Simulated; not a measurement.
AgI:
```xyz
4
Lattice="4.6510 0.0000 0.0000 -2.3255 4.0279 0.0000 0.0000 0.0000 7.5962" Properties=species:S:1:pos:R:3 pbc="T T T"
Ag     0.0000     2.6852     0.0180
Ag     2.3255     1.3426     3.8161
I      0.0000     2.6852     2.8678
I      2.3255     1.3426     6.6659
```

x, y and z are the axes in which the lattice vectors are written.

### Question
Give the high-frequency dielectric tensor and the Born effective charge tensors of the independent atoms from DFPT, DFT-r²SCAN with PAW potentials.

### Answer

ε∞:
```
4.56  0.00  0.00
0.00  4.56  0.00
0.00  0.00  4.64
```
Z* of atom 1 (Ag), rows: field, columns: displacement, in e:
```
1.20  0.00  0.00
0.00  1.20  0.00
0.00  0.00  1.24
```
Z* of atom 3 (I), rows: field, columns: displacement, in e:
```
-1.20   0.00   0.00
 0.00  -1.20   0.00
 0.00   0.00  -1.24
```

Static charges for comparison (Bader): Ag1 +0.35, I3 -0.35 e. Born charges measure polarisation by displacement and can exceed these by far.

Space group P6_3mc (wurtzite). Symmetry was held in the r²SCAN relaxation; of distortions, only those at the zone centre were tested. The run is not spin-polarised. Spin–orbit coupling is left out wherever it is not named.

Potentials: the later of the program's two PAW sets.
